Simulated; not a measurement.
**MgSi: what symmetry allows forces and stress to be**

```xyz
4
Lattice="5.4915 -1.5411 0.0533 5.4915 1.5411 0.0533 -1.6578 0.0000 4.6124" Properties=species:S:1:pos:R:3 pbc="T T T"
Mg    8.6701    0.0000    3.3338
Mg    0.5741    0.0000    1.5626
Si    5.8418    0.0000    3.8507
Si    3.5643    0.0000    0.6909
```

Level of theory: DFT PBE, scalar-relativistic, plane waves, PAW.

Plane waves to 420 eV, a k mesh through Γ of 14×14×10 on the computed 4-atom cell and Gaussian smearing (0.10 eV); no spin polarisation.

This distorted cell has space group Cm, with 2 operations.

Without a calculation: in which directions can each atom feel a force?

A force must be left unchanged by every operation that keeps its atom in place, so it lies in the space that those operations leave fixed. Atoms that the group maps onto each other feel forces of one size.
```csv
atom,site symmetry,operations at the site,equivalent to atom,allowed force (Cartesian)
Mg1,m,2,1,"in the plane normal to (0.00, 1.00, 0.00)"
Mg2,m,2,2,"in the plane normal to (0.00, 1.00, 0.00)"
Si3,m,2,3,"in the plane normal to (0.00, 1.00, 0.00)"
Si4,m,2,4,"in the plane normal to (0.00, 1.00, 0.00)"
```

That leaves 8 independent force components of 12, tied by 2 conditions that the forces sum to zero, so 6 remain. A relaxation in this cell that keeps the symmetry moves the atoms in these directions alone.

And the stress tensor?

It must be invariant under the point group, which leaves 4 independent components: yz, xy vanish.

Do the computed values obey this?

Yes. Forces (eV/Å):
```
Mg1  0.231  0.000 -0.342
Mg2  0.299  0.000 -0.640
Si3 -0.267  0.000  0.744
Si4 -0.264  0.000  0.238
```

Stress (GPa, compression positive, xx yy zz yz xz xy): -4.90 -2.73 -4.17 0.00 -1.08 0.00. The program imposes the same operations on density, forces and stress, so this confirms the analysis and is no independent test of the calculation.

The PBE single point behind this (4 atoms in its input) took 52 s on one thread (processor not recorded). The program was a development build.
